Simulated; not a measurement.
AlV2C:
```cif
data_C2Al2V4
_chemical_formula_sum 'Al2 V4 C2'
_space_group_name_H-M_alt 'P 1'
_space_group_IT_number 1
_cell_length_a 2.87871
_cell_length_b 2.87871
_cell_length_c 13.02097
_cell_angle_alpha 90.000
_cell_angle_beta 90.000
_cell_angle_gamma 120.000
loop_
_space_group_symop_operation_xyz
  'x, y, z'
loop_
_atom_site_label
_atom_site_type_symbol
_atom_site_fract_x
_atom_site_fract_y
_atom_site_fract_z
_atom_site_occupancy
Al1 Al 0.33333 0.66667 0.25000 1
Al2 Al 0.66667 0.33333 0.75000 1
V1 V 0.33333 0.66667 0.58511 1
V2 V 0.66667 0.33333 0.41489 1
V3 V 0.66667 0.33333 0.08511 1
V4 V 0.33333 0.66667 0.91489 1
C1 C 0.00000 0.00000 0.00000 1
C2 C 0.00000 0.00000 0.50000 1
```

Relaxed with PBEsol.

Problem. Decompose the optical modes at the zone centre into irreducible representations, and say which are infrared and Raman allowed.

Solution. Point group 6/mmm: Γ_opt = A1g + 2A2u + 2B1g + 2B2u + E1g + 2E1u + 2E2g + 2E2u. Infrared: A2u, E1u. Raman: A1g, E1g, E2g.

Problem. Assign frequencies (DFPT, PBEsol (plane waves, PAW)).

Solution. E2u 110, E2g 162, B2u 165, E1u 195, B1g 267, E2g 268, E1g 268, A2u 354, A1g 366, B1g 394, A2u 688, B2u 688, E1u 722, E2u 723 cm⁻¹.

Subscripts of B labels follow the axes of the standard setting.

Space group P6_3/mmc. Symmetry was held in the PBEsol relaxation; of distortions, only those at the zone centre were tested. The run is not spin-polarised. As this level gives no gap, phonon frequencies hold no LO–TO term and depend on the k-mesh and smearing (Fermi–Dirac, 0.1 eV here).

Potentials: the later of the program's two PAW sets.
